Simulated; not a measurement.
Li (dhcp (α-La type)) was relaxed and computed twice (plane waves, PAW), once with LDA and once with r²SCAN+D4.

|  | run 1 | run 2 |
|---|---|---|
| cell | a = b = 3.0872 Å, c = 10.1234 Å, α = β = 90.00°, γ = 120.00° | a = b = 2.994 Å, c = 9.766 Å, α = β = 90.00°, γ = 120.00° |

Which run used which functional?

Run 1 is r²SCAN+D4, run 2 is LDA.

Not the usual ambient phase: Li, dhcp (α-La type). All cells were relaxed under the symmetry of their starts (and spin orders); stability against distortions was not tested throughout.

Potentials: the later of the program's two PAW sets.

The program is a plane-wave DFT code.
